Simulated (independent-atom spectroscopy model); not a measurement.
PPd₃: neutron scattering length density

Material: PPd₃, density 10.128 g/cm³ (from a cell in the Crystallography Open Database). Computed from tabulated neutron scattering lengths and cross sections; absorption goes as the wavelength, and magnetic scattering is left out.

Wavelength 2.5 Å.

| Property | Result |
| --- | --- |
| Scattering length density | 3.98 × 10⁻⁶ Å⁻² |
| Critical q | 0.0141 Å⁻¹ |
| Absorption coefficient | 0.505 cm⁻¹ |
| Incoherent coefficient | 0.00495 cm⁻¹ |
| N × coherent cross section (no crystal structure) | 0.287 cm⁻¹ |
| 1/e length, absorption and incoherent | 19.6 mm |
| X-ray scattering length density at Cu Kα (rₑNΣf₁, Henke) | 75.5 × 10⁻⁶ Å⁻² |
